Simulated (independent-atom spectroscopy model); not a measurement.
Model calculation of the refractive index n = 1 − δ + i β from Henke atomic scattering factors, independent atoms; the tables cover 30 eV to 30 keV.

The intended calculation: SrCoN₂, density 5 g/cm³, photon energy 8047.8 eV.

Q: The run returned δ = 1.401e-06 and β = 9.997e-08. What was wrong with the input?

A: The density was typed ten times too small, and δ and β scale with it. The sound input gives δ = 1.401e-05 and β = 9.997e-07. The typed input was:

```yaml
formula: SrCoN2
density: 0.5   # g/cm3
photon_energy: 8047.8   # eV
```
